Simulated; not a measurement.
HfS$_{2}$ (CdI2 type, P-3m1) under volume change, DFT-PBE+D3(BJ) with PAW potentials, shape and atoms relaxed at each volume.

| V (Å³/atom) | E − E(relaxed) (meV/atom) | P (GPa) |
|---|---|---|
| 19.702 | 24.4 | 4.65 |
| 20.352 | 9.8 | 2.67 |
| 21.001 | 2.2 | 1.16 |
| 21.651 | 0.0 | 0.01 |
| 22.300 | 1.7 | -0.80 |
| 22.950 | 6.1 | -1.29 |
| 23.599 | 12.2 | -1.64 |

### Question
What does a third-order Birch–Murnaghan fit give for V₀, B₀ and B′?

### Answer
V₀ = 21.67 Å³/atom, B₀ = 31.0 GPa, B′ = 10.3.

Symmetry was held in the PBE+D3(BJ) relaxation; phonons on a q-mesh show no instability. The run is not spin-polarised. Scalar-relativistic: spin–orbit coupling is off unless named, which matters more the heavier the elements.

Potentials: the later of the program's two PAW sets.
